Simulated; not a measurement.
TaNO (P2_1/c), relaxed with PBEsol (plane waves, PAW): a = 4.953 Å, b = 5.023 Å, c = 5.172 Å, α = γ = 90.00°, β = 99.84°.

| Property | Value |
|---|---|
| gap (eV) | 1.87 |
| ΔH_f (eV/atom) | -2.01 |
| B₀ by P(V) fit (GPa) | 274 |
| electron conductivity mass (mₑ) | 0.79 |

Question: The same phase is relaxed and computed with r²SCAN in the same code. What are the cell and these values now?

Answer: a = 4.971 Å, b = 5.035 Å, c = 5.186 Å, α = γ = 90.00°, β = 99.64°.

gap (eV): 2.34
ΔH_f (eV/atom): -2.16
B₀ by P(V) fit (GPa): 271
electron conductivity mass (mₑ): 0.88

Standing as an ambient phase not checked: TaNO, P2_1/c (Ta on 4e, N on 4e, O on 4e). All cells were relaxed under the symmetry of their starts (and spin orders); stability against distortions was not tested throughout. Rows with no word on spin ran without spin polarisation. Scalar-relativistic: spin–orbit coupling is off unless named, which matters more the heavier the elements.

Potentials: the later of the program's two PAW sets.

The program is a plane-wave DFT code.

Formation energies count from the lowest solids of the elements computed at the same level, not from gases.
